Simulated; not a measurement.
**Calculated with an electronic-structure code: BeSeO4, settings compared**

Run with:

```bash
dft run input.yaml --threads 1 --pin off --max-ram 2560MiB --backend cpu --events-out ev --progress --plain --runs-dir out
```

Input:

```yaml
crystal:
  lattice:
    - [0.00361223, 4.61618209, -0.00205392]
    - [4.61348551, 0.00361223, -0.00089047]
    - [2.30923284, 2.31147512, -3.54299351]
  atoms:
    - { symbol: Se, position: [0.972101, 0.006439, 0.014232] }
    - { symbol: Be, position: [0.750407, 0.267285, 0.521636] }
    - { symbol: O, position: [0.345681, 0.991236, 0.756919] }
    - { symbol: O, position: [0.006577, 0.112492, 0.289527] }
    - { symbol: O, position: [0.891203, 0.241601, 0.748349] }
    - { symbol: O, position: [0.738186, 0.634035, 0.261016] }
kpoints:
  mp_grid: { grid: [5, 5, 5], shift: [0.0, 0.0, 0.5] }
magnetization:
  spin_polarized: false
scf:
  occupations: { method: fermi_dirac }
hamiltonian:
  pseudopotentials: { kind: paw }
  xc: r2scan
basis:
  ecutwfc: 500
output:
  forces: true
  stress: true
  eigenvalues: true
```

Origin of the cell: a known structure type with other elements, at an estimated volume, so it need not be a known compound.

The smearing width isn't typed, so it takes its default of 0.1 eV.

Output of this run (shortened):

```
SCF iter   1: F=—  HF=-7841.803418 eV  Δρ=7.49e-3  dr2=3.04e-2  dr2_τ=6.00e-1  defer=1
SCF iter   2: F=—  HF=-7841.959649 eV  Δρ=4.41e-3  dr2=4.80e-3  dr2_τ=1.05e-3  defer=81
SCF iter   3: F=—  HF=-7841.959638 eV  Δρ=1.59e-3  dr2=9.26e-4  dr2_τ=1.12e-4  defer=18
SCF iter   4: F=—  HF=-7841.959912 eV  Δρ=4.47e-4  dr2=1.30e-4  dr2_τ=1.36e-5  defer=18
SCF iter   5: F=—  HF=-7841.959890 eV  Δρ=1.67e-4  dr2=1.29e-5  dr2_τ=2.00e-6  defer=18
SCF iter   6: F=—  HF=-7841.959895 eV  Δρ=6.29e-5  dr2=1.23e-6  dr2_τ=1.90e-7  defer=18
SCF iter   7: F=—  HF=-7841.959897 eV  Δρ=2.62e-5  dr2=3.15e-7  dr2_τ=4.37e-8  defer=18
SCF iter   8: F=-7841.959897 eV  HF=-7841.959897 eV  Δρ=6.79e-6  dr2=1.30e-8  dr2_τ=2.19e-9
SCF 1 converged in 8 iterations: F = -7841.959897 eV  dr2 = 1.30e-8
SCF converged after 8 iterations
Free energy (F): -7841.959897 eV
Harris-Foulkes:  -7841.959897 eV  (|F-HF|=4.10e-9)
Internal energy: -7841.959897 eV  (E = F + TS)
E sigma→0 (E₀):  -7841.959897 eV
Fermi energy:    5.295076 eV
--- Per-component energies (eV) ---
  E_band       = -657.918668
  E_kinetic    = 858.628111
  E_local      = -5400.537933  (includes V_loc(G=0)·N_el)
  E_nonlocal   = -383.284032
  E_hartree    = 2374.832115
  E_xc         = -409.721375
  E_vxc        = -552.417998  (∫ρ·V_xc dr)
  E_paw        = -2640.855303  (= ΣΔE_a)
  E_vpaw       = 34.721694  (= ΣTr[D̂ρ^β])
  E_aug_tail   = 0.003957  (compensation charges beyond the density's cutoff)
  E_vtau       = 35.303259  (kinetic-family band-sum trace: ∫τ·v_τ [+ j·A + Jᵃ·Aᵃ] dr)
  E_ewald      = -2239.120875
  E_core_change = -1.904561  (= ΣΔE_core)
  E_smearing   = -0.000000  (= −TS)
  Σ components = -7841.959897   (vs F -7841.959897, Δ=0.00e0)
--- Forces (eV/Å), atoms counted from 1 ---
  atom   1  Se     0.256242    11.774835    -6.617159
  atom   2  Be    -1.765882    -2.309052     0.803509
  atom   3  O     -0.458404     2.975438     1.469299
  atom   4  O     -0.582765    -1.113311     1.178935
  atom   5  O      6.297731    -8.475693     6.575732
  atom   6  O     -3.746876    -2.852243    -3.410331
  max |Σ_I F_I| component: 4.62e-5 eV/Å
--- Stress (GPa, compression-positive) ---
       17.989421      -8.738203      15.971048
       -8.738116      30.903665     -14.018117
       15.971029     -14.018158      27.237750
  P = ⅓ Tr σ = 25.3769 GPa (253.769 kbar)
```

The same input was run again with these changes:

1. `accuracy` default → high; `scf.occupations.method` fermi_dirac → cold; `scf.occupations.width` default → 0.1
2. `scf.mixing.algorithm` default → msr1; `scf.mixing.beta` default → 0.7
3. `basis.xc_grid` default → 4; `scf.occupations.method` fermi_dirac → cold; `scf.occupations.width` default → 0.005
4. `hamiltonian.hubbard` default → { sites: [{ species: Se, l: f, u_eff: 4.0 }] }; `scf.max_iter` default → 80

```json
{"run": "base", "end": "converged", "SCF iterations": "8", "P (GPa)": "25.38", "max force component (eV/Å)": "11.775", "moment (μB)": "–", "ΔE(σ→0) (meV/atom)": "0"}
{"run": "1", "end": "converged", "SCF iterations": "11", "P (GPa)": "25.38", "max force component (eV/Å)": "11.775", "moment (μB)": "–", "ΔE(σ→0) (meV/atom)": "0.00"}
{"run": "2", "end": "converged", "SCF iterations": "8", "P (GPa)": "25.38", "max force component (eV/Å)": "11.775", "moment (μB)": "–", "ΔE(σ→0) (meV/atom)": "0.00"}
{"run": "3", "end": "converged", "SCF iterations": "8", "P (GPa)": "25.38", "max force component (eV/Å)": "11.775", "moment (μB)": "–", "ΔE(σ→0) (meV/atom)": "0.00"}
{"run": "4", "end": "input refused", "SCF iterations": "0", "P (GPa)": "–", "max force component (eV/Å)": "–", "moment (μB)": "–", "ΔE(σ→0) (meV/atom)": "–"}
```

Energies are compared only where functional, datasets, charge and starting cell are the same.

Caveats of the base run: the given cell is far from equilibrium, with atoms too close or a volume far off.

Time of the base run: 38 s of wall time on 1 CPU thread(s) of a shared host, from the program's own first density.
